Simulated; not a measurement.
Infrared lines of transverse zone-centre modes from PBE (plane waves, PAW):

| ω (cm⁻¹) | relative intensity |
|---|---|
| 1019 | 52 |
| 1032 | 100 |

Question: Which of these materials gives this?
(A) GaN, rock salt
(B) AlN, rock salt
(C) K2S, anti-fluorite
(D) BN, P6_3mc (Pearson symbol hP12)

Answer: D, BN, P6_3mc (Pearson symbol hP12)

A made-up cell: these elements were put on the sites of a structure type. Its sites differ from those of the usual phase in this space group: another stacking or structure type. The cell was relaxed with PBE under the symmetry of its start; whether a distortion lowers the energy is not shown.

Potentials: the later of the program's two PAW sets.
